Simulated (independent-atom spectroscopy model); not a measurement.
**Data sheet for Cs₅Hg₁₉ from an independent-atom model**

Density 9.144 g/cm³ (from a DFT-relaxed cell); formula mass 4480 g/mol; mass fractions Cs 14.8 %, Hg 85.2 %.

**Microprobe k-ratios.** Simulated microprobe data: single-scattering Monte Carlo (8000 tracks, Dirac elastic cross sections, Joy-Luo stopping), k-ratios against notional pure-element standards, absorption on the way out, no fluorescence or Coster-Kronig feeding. H to Be give no line.

Beam 15 keV at normal incidence, take-off angle 40°.

| line | mass share (%) | k-ratio | k / mass fraction | escaping fraction | mean depth (nm) |
| --- | --- | --- | --- | --- | --- |
| Cs Lα | 14.8 | 0.140 | 0.94 | 0.81 | 180 |
| Hg Mα | 85.2 | 0.820 | 0.96 | 0.75 | 200 |

**Electron backscattering and penetration.** Monte Carlo simulation with 6000 electron tracks, free-atom Dirac elastic cross sections and the Joy-Luo stopping power; no straggling, secondaries or channelling.

Beam tilt 45° from the normal.

```tsv
beam (keV)	backscatter coefficient	mean exit energy / beam energy	depth holding 99 % of tracks (nm)	median deposition depth (nm)	radius holding 90 % of exits (nm)
5	0.53	0.78	140	34	68
7	0.54	0.78	210	56	110
30	0.56	0.80	2000	550	1100
```

Cost: of two timed runs behind this (inputs of 24 atoms), the shorter took 0.52 s of wall time and the longer 1.1 s, on one thread of Intel Xeon at 2.6 GHz (Ice Lake). The hosts were shared, so the times are rough.
